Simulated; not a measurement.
AgBr:
```cif
data_AgBr
_chemical_formula_sum 'Ag1 Br1'
_space_group_name_H-M_alt 'P 1'
_space_group_IT_number 1
_cell_length_a 4.09047
_cell_length_b 4.09047
_cell_length_c 4.09047
_cell_angle_alpha 60.000
_cell_angle_beta 60.000
_cell_angle_gamma 60.000
loop_
_space_group_symop_operation_xyz
  'x, y, z'
loop_
_atom_site_label
_atom_site_type_symbol
_atom_site_fract_x
_atom_site_fract_y
_atom_site_fract_z
_atom_site_occupancy
Ag1 Ag 0.50000 0.50000 0.50000 1
Br1 Br 0.00000 0.00000 0.00000 1
```

Relaxed with r²SCAN. Independent-particle spectrum: no excitons, no local fields, no scissors shift; 0.1 eV broadening; ε₁ of the summed bands alone.

Task: Tabulate the dielectric function from DFT-r²SCAN with PAW potentials.

Result: 

```tsv
E (eV)	ε₁ xx	ε₂ xx
0.0	5.17	0.00
0.4	5.18	0.00
0.8	5.24	0.00
1.2	5.35	0.00
1.6	5.51	0.00
2.0	5.75	0.00
2.4	6.10	0.00
2.8	6.70	0.00
3.2	8.30	0.64
3.6	8.01	2.04
4.0	8.38	2.54
4.4	10.72	4.73
4.8	7.68	9.54
5.2	2.63	9.17
5.6	-1.44	5.48
6.0	1.97	3.74
6.4	2.22	4.58
6.8	1.45	4.04
7.2	1.54	3.19
7.6	2.59	3.12
8.0	3.04	3.95
8.4	2.02	5.34
8.8	0.73	4.80
9.2	0.33	4.01
9.6	0.93	3.90
10.0	0.39	3.71
10.4	0.56	3.52
10.8	-0.40	4.52
11.2	-0.93	2.62
11.6	-0.61	2.77
12.0	-0.87	2.50
```

Task: From ε at 5.2 eV (xx: 2.63 + 9.17i), find n, k, the normal reflectivity and the absorption coefficient.

Result: n = 2.47, k = 1.859, R = 36 %, α = 2kE/ħc = 980000 cm⁻¹.

With all bands, ε∞ without local fields is 5.36. DFPT, with local fields, gives 5.23.

Space group Fm-3m (rock salt). Symmetry was held in the r²SCAN relaxation; phonons on a q-mesh show no instability. No spin polarisation was allowed. Scalar-relativistic: spin–orbit coupling is off unless named, which matters more the heavier the elements.

Potentials: the later of the program's two PAW sets.
